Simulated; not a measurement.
Relaxed PtAs$_{2}$ (space group Pa-3):

```
PtAs2
1.0
    5.94345     0.00000     0.00000
    0.00000     5.94345     0.00000
    0.00000     0.00000     5.94345
As Pt
8 4
Direct
  0.38305   0.38305   0.38305
  0.61695   0.61695   0.61695
  0.11695   0.61695   0.88305
  0.88305   0.38305   0.11695
  0.88305   0.11695   0.61695
  0.11695   0.88305   0.38305
  0.61695   0.88305   0.11695
  0.38305   0.11695   0.88305
  0.00000   0.00000   0.00000
  0.50000   0.00000   0.50000
  0.50000   0.50000   0.00000
  0.00000   0.50000   0.50000
```

The atoms are displaced by Q × the pattern below (from a DFPT mode at Γ, largest move 1; Q in Å), at fixed cell. It is one choice among 3 degenerate patterns.

```
atom       x       y       z
----  ------  ------  ------
As1   -0.037  -0.072  -0.312
As2   -0.037  -0.072  -0.312
As3   -0.037  -0.072   0.312
As4   -0.037  -0.072   0.312
As5    0.037  -0.072  -0.312
As6    0.037  -0.072  -0.312
As7    0.037  -0.072   0.312
As8    0.037  -0.072   0.312
Pt9   -0.150   0.055  -0.987
Pt10  -0.150   0.055   0.987
Pt11   0.150   0.055  -0.987
Pt12   0.150   0.055   0.987
```

All values below come from LDA (plane waves to 420 eV, PAW, scalar-relativistic). k mesh 5×5×5 (Γ-centred), Fermi-Dirac smearing 0.05 eV. E stands for the smeared free energy. PtAs2 is run without spin polarisation. PtAs2 was relaxed with its symmetry unable to fall. Spin-orbit coupling is left out, though Pt is heavy. The zero of ΔE is the undisplaced structure.

```
Q (Å)   ΔE (meV/cell)
------  -------------
-0.180           1167
-0.150            814
-0.120       withheld
-0.090            295
-0.060            132
-0.030             33
0.000               0
0.030              33
0.060             132
0.090             295
0.120        withheld
0.150             814
0.180            1167
```

Task: Fit an even polynomial form (powers 2, 4) to the given rows and predict ΔE at Q = 0.120.

Result: Least squares on the 11 given rows: ΔE = (36570)·Q² + (-17170)·Q⁴, in meV/cell with Q in Å; root-mean-square residual 0.3 meV/cell. At 0.120 the fit gives 523 meV/cell; the calculation gives 523 meV/cell, the same to the digits shown. The quadratic term alone would give 527 meV/cell.

(A displaced cell: forces are minus the slopes of the energy, force constants its curvatures, and phonons follow from these.)
